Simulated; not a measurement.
Input:

Input:
```yaml
crystal:
  lattice:
    - [0.0, 2.7174025365, 2.7174025365]
    - [2.7174025365, 0.0, 2.7174025365]
    - [2.7174025365, 2.7174025365, 0.0]
  atoms:
    - { symbol: Ca, position: [0.0, 0.0, 0.0] }
kpoints:
  mp_grid: { grid: [13, 13, 13] }
  band_path:
    path:
      - [[0.0, 0.0, 0.0], [0.5, 0.0, 0.5], [0.625, 0.25, 0.625]]  # Γ-X-U
      - [[0.375, 0.375, 0.75], [0.0, 0.0, 0.0], [0.5, 0.5, 0.5], [0.5, 0.25, 0.75], [0.5, 0.0, 0.5]]  # K-Γ-L-W-X
    npoints: 18
basis: { xc_grid: 2 }
hamiltonian:
  xc: pbe
  dispersion: d3bj
  pseudopotentials: { paw: { folder: ./paw }, kind: paw }
scf:
  n_extra_bands: 8
  convergence: { dr2_threshold: 0.0000000001 }
  occupations: { method: gaussian, width: 0.1 }
checkpoint: { write: metal.run }
output:
  forces: true
  stress: true
  eigenvalues: true
  cutoff_correction: 700 eV
  dos:
    e_range: [-15.0, 12.0]
    de: 0.05
    nscf_kmesh: { grid: [20, 20, 20] }
    projected: { site_lists: { cell: [Ca] } }
```

Output (shortened):

```
Pseudopotential: Ca, paw, valence charge 10
Functional definition: PBE
Crystal: 1 atoms, lattice volume = 40.132 Å³
Basis set: ecut = 420 eV, 749 PW (Γ), exchange–correlation on 54×54×54 points (8 copies of the dense FFT grid, shifted against one another)
Bands: 13, of which v1, the nominal top of the filled ones, is band 5 counted from 1 (4 counted from 0)
Symmetry: 48 space group operations
Space group: Fm-3m (ITA 225), of the structure as read, at distance tolerance 3.4e-5 Å
k-points: 84 of 2197
SCF iter   1: F=—  HF=-1817.097974 eV  |F-HF|=—  |Δ(HF+E_count)|=         —  Δρ=7.45e-3  dr2=2.04e-2  ethr=3.10e-3  ⟨swp⟩=7.1  Hψ=8520  notcnv=0  defer=19
preconditioner: auto → none
SCF iter   2: F=—  HF=-1817.098325 eV  |F-HF|=—  |Δ(HF+E_count)|=   3.51e-4  Δρ=4.80e-3  dr2=9.44e-3  ethr=2.04e-4  ⟨swp⟩=2.0  Hψ=2036  notcnv=0  defer=102
SCF iter   3: F=—  HF=-1817.100442 eV  |F-HF|=—  |Δ(HF+E_count)|=   2.12e-3  Δρ=5.11e-4  dr2=1.35e-4  ethr=9.44e-5  ⟨swp⟩=1.1  Hψ=908  notcnv=0  defer=102
SCF iter   4: F=—  HF=-1817.100435 eV  |F-HF|=—  |Δ(HF+E_count)|=   6.75e-6  Δρ=7.88e-5  dr2=1.68e-6  ethr=1.35e-6  ⟨swp⟩=2.3  Hψ=1328  notcnv=0  defer=102
SCF iter   5: F=—  HF=-1817.100434 eV  |F-HF|=—  |Δ(HF+E_count)|=   6.53e-7  Δρ=7.16e-6  dr2=2.46e-8  ethr=1.68e-8  ⟨swp⟩=2.0  Hψ=1238  notcnv=0  defer=102
SCF iter   6: F=—  HF=-1817.100434 eV  |F-HF|=—  |Δ(HF+E_count)|=   3.36e-7  Δρ=1.90e-6  dr2=1.53e-9  ethr=2.46e-10  ⟨swp⟩=2.0  Hψ=1322  notcnv=0  defer=102
SCF iter   7: F=-1817.100434 eV  HF=-1817.100434 eV  |F-HF|=1.64e-11  |Δ(HF+E_count)|=  6.72e-10  Δρ=2.45e-7  dr2=2.45e-11  ethr=1.00e-12  ⟨swp⟩=8.4  Hψ=4977  notcnv=0
SCF 1 converged in 7 iterations: F = -1817.100434 eV  dr2 = 2.45e-11
NSCF: frozen V_eff on 110 k-points
NSCF: frozen V_eff on 256 k-points
SCF converged after 7 iterations
Free energy (F): -1817.100434 eV
Harris-Foulkes:  -1817.100434 eV  (|F-HF|=1.64e-11)
Internal energy: -1817.092670 eV  (E = F + TS)
E sigma→0 (E₀):  -1817.096552 eV
Entropy (-TS):   -0.007764 eV (-7.764 meV/atom)
Estimated correction to a cutoff of 700 eV: -0.000157 eV
Fermi energy:    5.319618 eV
--- Per-component energies (eV) ---
  E_band       = -170.679959
  E_kinetic    = 252.100521
  E_local      = -836.075881  (includes V_loc(G=0)·N_el)
  E_nonlocal   = 90.320914
  E_hartree    = 276.212771
  E_xc         = -126.737499
  E_vxc        = -157.225158  (∫ρ·V_xc dr)
  E_paw        = -865.287156  (= ΣΔE_a)
  E_vpaw       = -72.226043  (= ΣTr[D̂ρ^β])
  E_aug_tail   = -0.000005  (compensation charges beyond the density's cutoff)
  E_ewald      = -607.385063
  E_disp       = -0.241272  (pairwise vdW)
  E_smearing   = -0.007764  (= −TS)
  E_closure    = 0.000000  (closes the sum)
  Σ components = -1817.100434   (vs F -1817.100434, Δ=0.00e0)
  [band-id]    e_kinetic+e_local+e_nonlocal+2·e_hartree+e_vxc+e_vpaw+e_augmentation_tail = -170.680109   (vs E_band -170.679959, Δ=-1.50e-4)
--- Forces (eV/Å), atoms counted from 1 ---
  atom   1  Ca     0.00000000     0.00000000     0.00000000
  max |Σ_I F_I| component: 0.0 eV/Å
--- Stress (GPa, compression-positive) ---
        0.000016       0.000000       0.000000
        0.000000       0.000016       0.000000
        0.000000       0.000000       0.000016
  P = ⅓ Tr σ = 0.0000 GPa (0.000 kbar)
--- Band table (eV; the first three rows and the last of 84) ---
  k-point 0: bands = ["-36.5997", "-17.5069", "-17.5069", "-17.5069", "1.2067", "7.7178", "7.7178", "7.7178", "8.8494", "8.8494", "14.6270", "16.7847", "16.7847"]
  k-point 1: bands = ["-36.5987", "-17.5165", "-17.5082", "-17.5082", "1.3122", "7.6021", "7.7586", "7.7586", "8.8130", "8.8130", "14.7656", "15.9854", "16.8744"]
  k-point 2: bands = ["-36.5960", "-17.5432", "-17.5118", "-17.5118", "1.6221", "7.2959", "7.8459", "7.8459", "8.7551", "8.7551", "14.5516", "15.2015", "17.0705"]
  k-point 83: bands = ["-36.5771", "-17.6220", "-17.6082", "-17.5663", "5.4110", "6.0166", "6.0595", "8.0709", "9.6936", "10.4379", "10.9939", "11.1214", "12.5593"]
```

Cost: roughly 15 core-seconds on shared cores.

Symmetry was held in the PBE+D3(BJ) relaxation. The pairwise dispersion correction was not fitted to metals.

Potentials: the earlier of the program's two PAW sets.

The program is a plane-wave DFT code.
